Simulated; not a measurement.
Task: Name crystals whose computed values (LDA in a plane-wave PAW code) fall in these windows: highest Γ mode, no LO–TO term (cm⁻¹) 440 to 560; gap (eV) 2.0 to 2.4.

Result: 

```tsv
crystal	highest Γ mode, no LO–TO term (cm⁻¹)	gap (eV)
BaTiO3, R3m (Ba on 3a, Ti on 3a, O on 9b)	511	2.15
KTaO3, cubic perovskite	556	2.14
```
Others may fit too.

Not the usual ambient phase: BaTiO3, R3m (Ba on 3a, Ti on 3a, O on 9b). All cells were relaxed under the symmetry of their starts (and spin orders); stability against distortions was not tested throughout. Named crystals with no word on spin ran without spin polarisation. Spin–orbit coupling is left out wherever it is not named.

Potentials: the earlier of the program's two PAW sets. The files were generated under PBE; for other functionals the program regenerates the frozen cores, and for LDA and PBEsol the local potential too.
